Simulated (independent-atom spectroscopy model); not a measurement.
Simulated ion backscattering from a thin film (Rutherford cross sections with L'Ecuyer screening, mean atomic weights, no energy loss or resonances); ideal resolution, and atoms about as light as the ion give no peak. Conditions: 0.2 MeV ¹H ions, scattering angle 170°.

Q: Which composition gives this spectrum?

| energy (keV) | relative intensity |
| --- | --- |
| 191.1 | 63.4 |
| 193.0 | 100.0 |

In this model the signal per atom, relative to the largest, is 0.634 for the peak at 191.1, 1.00 for the peak at 193.0.

A. SrCd₁₁
B. SrCd₃
C. SrCd
D. Sr₅Cd₃

A: C. Assignments: 191.1 Sr, 193.0 Cd. Intensity over signal per atom gives Sr 63.4/0.634 ≈ 100, Cd 100.0/1.00 ≈ 100, in the ratio 1 : 1.
